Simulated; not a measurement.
With the unnamed program at the r²SCAN level (PAW), Ga2Pt in the fluorite or antifluorite type structure (Fm-3m) relaxes to a = 5.933 Å. Pt has 8 nearest neighbours from 2.57 Å (cubic). Its formation energy from the elements is -0.63 eV/atom, with no fitted shifts.

Electronic character: metallic (no gap). Gap from r²SCAN with spin–orbit coupling: none (metallic).

An equation-of-state fit gives a bulk modulus of 134 GPa. Bader charges are Pt -1.40, Ga +0.70 e.

The workflow started from an entry of the Crystallography Open Database (COD). Whether it is the stable phase at ambient conditions was not checked. The cell was relaxed with r²SCAN under the symmetry of its start; its stability against distortions is not shown here. No spin polarisation was allowed. The references are the lowest solids computed at this level, not always the standard phases. Spin–orbit coupling is left out wherever it is not named.

Potentials: the later of the program's two PAW sets.
